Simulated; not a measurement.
YNi2:
```
CELL_PARAMETERS angstrom
      0.00000     3.56085     3.56085
      3.56085     0.00000     3.56085
      3.56085     3.56085     0.00000
ATOMIC_POSITIONS crystal
  Ni 0.12500 0.12500 0.12500
  Ni 0.62500 0.12500 0.12500
  Ni 0.12500 0.12500 0.62500
  Ni 0.12500 0.62500 0.12500
  Y  0.50000 0.50000 0.50000
  Y  0.75000 0.75000 0.75000
```

Relaxed with r²SCAN. Special points in fractions of this cell's reciprocal vectors: Γ (0.000, 0.000, 0.000); X (0.500, 0.000, 0.500); U (0.625, 0.250, 0.625); K (0.375, 0.375, 0.750); L (0.500, 0.500, 0.500); W (0.500, 0.250, 0.750).

Q: List the band energies nearest the Fermi level at these points for plane-wave PAW r²SCAN.

A: In eV from the Fermi level; about four levels below and three above (degenerate sets whole), none deeper than 8.9 eV; points with the same levels are listed once.

| k | below | above |
|---|---|---|
| Γ | -0.22 -0.22 -0.22 -0.05 -0.05 -0.05 | 0.62 1.84 1.84 1.84 |
| X | -0.98 -0.98 -0.02 -0.02 | 1.36 1.36 2.12 2.12 |
| U | -1.20 -0.93 -0.73 -0.29 | 0.40 1.06 1.79 |
| L | -1.12 -1.12 -0.91 -0.91 -0.05 | 0.67 0.71 0.71 |
| W | -0.78 -0.78 -0.10 -0.10 | 1.49 1.49 1.93 1.93 |

Space group Fd-3m (cubic Laves (MgCu2 type)). The workflow started from an entry of the Crystallography Open Database (COD). Whether it is the stable phase at ambient conditions was not checked. The r²SCAN relaxation kept the symmetry of its start; its stability against distortions is not shown here. The workflow began spin-polarised and lost its moments. Scalar-relativistic: spin–orbit coupling is off unless named, which matters more the heavier the elements.

Potentials: the later of the program's two PAW sets.
